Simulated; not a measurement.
KTl$_{2}$CrF$_{6}$:
```
KTl2CrF6
1.0
    0.00000     4.39980     4.39980
    4.39980     0.00000     4.39980
    4.39980     4.39980     0.00000
K Cr Tl F
1 1 2 6
Direct
  0.50000   0.50000   0.50000
  0.00000   0.00000   0.00000
  0.25000   0.25000   0.25000
  0.75000   0.75000   0.75000
  0.78317   0.21683   0.21683
  0.21683   0.78317   0.78317
  0.21683   0.78317   0.21683
  0.78317   0.21683   0.78317
  0.21683   0.21683   0.78317
  0.78317   0.78317   0.21683
```
The run started spin-polarised and ended ferromagnetic.

Relaxed with r²SCAN. Special points in fractions of this cell's reciprocal vectors: Γ (0.000, 0.000, 0.000); X (0.500, 0.000, 0.500); U (0.625, 0.250, 0.625); K (0.375, 0.375, 0.750); L (0.500, 0.500, 0.500); W (0.500, 0.250, 0.750).

Task: List the band energies nearest the valence-band maximum at these points for r²SCAN in a plane-wave PAW code.

Result: In eV from the valence-band maximum; about four levels below and three above (degenerate sets whole), none deeper than 8.9 eV; points with the same levels are listed once.

```csv
k,below,above
Γ ↑,-3.03 -3.03 -3.03 -0.21 -0.21 -0.21,3.86 3.86 4.81 4.81 4.81
X ↑,-2.13 -0.02 -0.02 -0.01,2.81 3.87 4.02
U ↑,-2.26 -0.04 -0.02 -0.01,3.11 3.85 3.87
L ↑,-2.33 -0.10 -0.10 0.00,3.92 3.92 4.34
W ↑,-2.36 -2.36 -0.02 -0.02 -0.02,3.28 3.42 3.97
Γ ↓,-3.38 -3.38 -3.38 -2.94 -2.94 -2.94,4.10 4.10 4.10
X ↓,-3.21 -3.21 -2.93 -2.47 -2.09,2.96 4.14 4.14
U ↓,-3.14 -2.98 -2.37 -2.17,3.26 4.04 4.33
L ↓,-3.06 -3.06 -3.03 -2.80 -2.29,4.13 4.36 4.37 4.37
W ↓,-3.04 -3.04 -2.24 -2.24,3.48 3.53 4.40 4.40
```

Space group Fm-3m. The first step of the workflow began from a Materials Project structure, measured or hypothetical; the Crystallography Open Database copy checked does not list it. Whether it is the stable phase at ambient conditions was not checked. The r²SCAN relaxation kept the symmetry of its start; whether a distortion lowers the energy is not shown. The final state is ferromagnetic, chosen from 3 collinear starts compared on coarse meshes (ties went to the first, and starts can fall back to one state), not a proven ground state. Other orbital occupations within this spin state were not tried. No Hubbard U is applied. Spin–orbit coupling is left out wherever it is not named.

Potentials: the later of the program's two PAW sets.
